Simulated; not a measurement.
SbPd3: distorted cells

Level of theory: DFT PBEsol, scalar-relativistic, plane waves, PAW.

Cutoff 420 eV; k points 10×10×10 on the computed 4-atom cell (Γ-centred); Gaussian smearing, width 0.10 eV; no spin polarisation.

Reference cell:

```
Sb Pd
1.0
     4.02651    0.00000    0.00000
     0.00000    4.02651    0.00000
     0.00000    0.00000    4.02651
Sb Pd
1 3
Direct
  0.00000 0.00000 0.00000
  0.00000 0.50000 0.50000
  0.50000 0.00000 0.50000
  0.50000 0.50000 0.00000
```

Each variant moves atoms of this cell by the vectors given, if any (Å), and then applies a symmetric strain (tensor components, Cartesian axes). The reference cell isn't relaxed at this level. Energies are per atom at zero smearing, counted from the lowest variant. Pressure is positive in compression.

1. strain (xx yy zz yz xz xy, %) 2.76 2.76 2.76 0.00 0.00 0.00
2. strain (xx yy zz yz xz xy, %) 5.29 5.29 -3.71 0.00 0.00 -1.79; moves: Sb1 (0.104, 0.104, 0.000); Pd2 (-0.064, 0.026, 0.000); Pd3 (0.026, -0.064, 0.000); Pd4 (-0.067, -0.067, 0.000)
3. strain (xx yy zz yz xz xy, %) 0.79 0.79 0.79 0.00 0.00 0.00
4. strain (xx yy zz yz xz xy, %) -2.88 -2.88 -5.88 0.00 0.00 0.00
5. strain (xx yy zz yz xz xy, %) -0.23 -0.23 -0.23 0.00 0.00 0.00
6. strain (xx yy zz yz xz xy, %) -6.21 -6.21 2.79 1.30 1.30 4.39; moves: Sb1 (0.067, -0.067, 0.000); Pd2 (0.000, 0.018, -0.005); Pd3 (-0.018, 0.000, 0.005); Pd4 (-0.049, 0.049, 0.000)

(1) Order the variants by energy, lowest first.

(2) Order them by pressure, highest first.

Results:

(1) 5 (0.0 meV/atom), 3 (18.1 meV/atom), 2 (80.0 meV/atom), 4 (80.3 meV/atom), 1 (88.5 meV/atom), 6 (188.6 meV/atom). Neighbours within 1 meV/atom are level.

(2) 6 (21.57 GPa), 4 (20.72 GPa), 5 (-3.45 GPa), 3 (-7.81 GPa), 2 (-11.09 GPa), 1 (-14.08 GPa).

Run times: 6 timed runs behind this (PBEsol single point; inputs of 4 atoms) took 6.2 to 63 s of wall time each (median 13 s), on one thread (processor not recorded). The program was a development build.
